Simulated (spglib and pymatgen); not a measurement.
# HgS in P3₂21

Space group P3₂21 (No. 154); a = b = 4.431 Å, c = 9.746 Å, α = β = 90.00°, γ = 120.00°

```tsv
atom	site	symmetry	x	y	z
Hg	3a	.2.	0.7585	0.7585	0.0000
S	3b	.2.	0.4565	0.4565	0.5000
```

The cell is strained by +2 % along [010]; perpendicular directions and fractional coordinates are kept.

**Question.** Which space group has the crystal after this change?

**Answer.** Monoclinic, point group 2 (order 2, from 6), Pearson symbol mS12. (No energy is implied.) Sites in one of the equivalent settings:

Space group C2 (No. 5); a = 7.674 Å, b = 4.519 Å, c = 9.746 Å, α = 90.00°, β = 90.00°, γ = 90.00°

```tsv
atom	site	symmetry	x	y	z
Hg	4c	1	0.3792	0.3792	0.6667
Hg	2a	2	0.0000	0.2415	0.0000
S	4c	1	0.2283	0.2283	0.1667
S	2b	2	0.5000	0.0435	0.5000
```

Coordinates from mp-9252 of the Materials Project (computed, not measured). Analysis: spglib and pymatgen, 0.01 Å.
